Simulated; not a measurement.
TiCdO3 (space group R-3)

```
CELL_PARAMETERS angstrom
      2.59070     1.49574     4.86991
     -2.59070     1.49574     4.86991
      0.00000    -2.99149     4.86991
ATOMIC_POSITIONS crystal
  Ti 0.85043 0.85043 0.85043
  Ti 0.14957 0.14957 0.14957
  Cd 0.63673 0.63673 0.63673
  Cd 0.36327 0.36327 0.36327
  O  0.80193 0.43820 0.03650
  O  0.19807 0.56180 0.96350
  O  0.03650 0.80193 0.43820
  O  0.96350 0.19807 0.56180
  O  0.43820 0.03650 0.80193
  O  0.56180 0.96350 0.19807
```

The slice is a (0001) plane (indices of the conventional cell) through the point (0.438, 0.036, 0.802) (fractional), spanned by u = [1 0 -1] and v = [-1 2 -1] in vectors of this cell: u (5.18 Å) and v (8.97 Å, at 90° to u). It covers one period; positions are fractions (u, v).

These are LDA (plane waves to 420 eV, PAW, scalar-relativistic) values and carry that method's errors. k mesh 8×8×8. These are valence fields of a PAW run, semicore shells included where kept as valence: close to a nucleus they are smooth pseudo fields. TiCdO3 is run without spin polarisation. TiCdO3 was relaxed with its symmetry unable to fall.

Q: Predict the map of the electrostatic potential energy of an electron, from the cell's mean on the slice.

A: 
```
v \ u  0.00  0.17  0.33  0.50  0.67  0.83
-----  ----  ----  ----  ----  ----  ----
0.88    7.7   4.6     x     x   6.6   8.4
0.75      x     x   8.7   6.4  <0.0   5.2
0.62      x   2.3   6.5   6.6   0.2   5.7
0.50    4.5  <0.0   1.6     x   6.7   8.8
0.38      x   6.6   8.4   7.7   4.6     x
0.25    6.4  <0.0   5.2     x     x   8.7
0.12    6.6   0.2   5.7     x   2.3   6.5
0.00      x   6.7   8.8   4.5  <0.0   1.6
```

Values: electrostatic potential energy of an electron, from the cell's mean, in eV. Points within 0.8 Å of a nucleus are blanked (x), as the pseudised field means little there. Values under 0 eV are set to 0. The zero, the cell's mean, hangs on the PAW cores.
